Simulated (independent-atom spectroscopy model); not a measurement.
# Electron backscattering and penetration of HoIr₂

Material: HoIr₂, density 17.277 g/cm³ (from a cell in the Crystallography Open Database). Simulated by single-scattering Monte Carlo in a thick homogeneous target (6000 tracks per energy, so values carry statistical noise): Dirac partial-wave elastic cross sections of free atoms and continuous slowing down by the Joy-Luo formula, without straggling or secondary electrons. Tracks are followed down to 3 % of the beam energy or 100 eV, whichever is larger.

Beam tilt 60° from the normal.

```
beam (keV)  backscatter coefficient  mean exit energy / beam energy  depth holding 99 % of tracks (nm)  median deposition depth (nm)  radius holding 90 % of exits (nm)
         3                     0.59                            0.77                                 34                           7.2                                 20
        10                     0.62                            0.82                                180                            46                                 99
        30                     0.63                            0.84                               1000                           270                                520
```

Run: 0.86 s of CPU time on 1 thread of Intel(R) Xeon(R) Processor @ 2.60GHz (shared host), peak memory 0.87 GiB.
